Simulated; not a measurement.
SnS in space group Pnma (No. 62; Sn on 4c, S on 4c) under volume change, LDA in a plane-wave PAW code, shape and atoms relaxed at each volume.

```tsv
V (Å³/atom)	E − E(relaxed) (meV/atom)	P (GPa)	gap on the k-mesh (eV)
20.686	31.5	5.49	0.00
21.368	13.0	3.27	0.14
22.050	3.0	1.46	0.34
22.732	0.0	0.00	0.54
23.414	2.6	-1.16	0.71
24.096	9.5	-2.04	0.86
24.778	19.7	-2.71	0.99
```

Task: What does a third-order Birch–Murnaghan fit give for V₀, B₀ and B′?

Result: V₀ = 22.74 Å³/atom, B₀ = 42.5 GPa, B′ = 6.7.

Symmetry was held in the LDA relaxation. A crystal of weakly bound layers computed without a dispersion correction: the cell and the soft elastic constants depend strongly on that. Scalar-relativistic: spin–orbit coupling is off unless named, which matters more the heavier the elements.

Potentials: the later of the program's two PAW sets.
